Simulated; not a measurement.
HfC:
Space group F-43m (No. 216); a = b = c = 4.996 Å, α = β = γ = 90.00°

```
atom  site  symmetry       x       y       z
----  ----  --------  ------  ------  ------
Hf      4a      -43m  0.0000  0.0000  0.0000
C       4d      -43m  0.7500  0.7500  0.7500
```
(The calculation used a cell of 2 atoms; values per cell refer to that cell.)

This is the PBEsol-relaxed structure.

All from plane-wave PAW PBEsol, unless another level is named. Estimate the Hill bulk and shear moduli.

163 and 24.3 GPa.

Next, the elastic constants (relaxed ions, GPa)?

C11 = 171, C12 = 159, C44 = 55.0.

Give the zero-point energy.

63.9 meV/atom.

The start of the workflow was typed in or built on a structure type; neither database checked (COD, Materials Project) lists it. It is not the phase usual at ambient conditions (space group No. 225). The PBEsol relaxation kept the symmetry of its start; whether a distortion lowers the energy is not shown. No spin polarisation was allowed. Scalar-relativistic: spin–orbit coupling is off unless named, which matters more the heavier the elements.

Potentials: the earlier of the program's two PAW sets. The files were generated under PBE; for other functionals the program regenerates the frozen cores, and for LDA and PBEsol the local potential too.
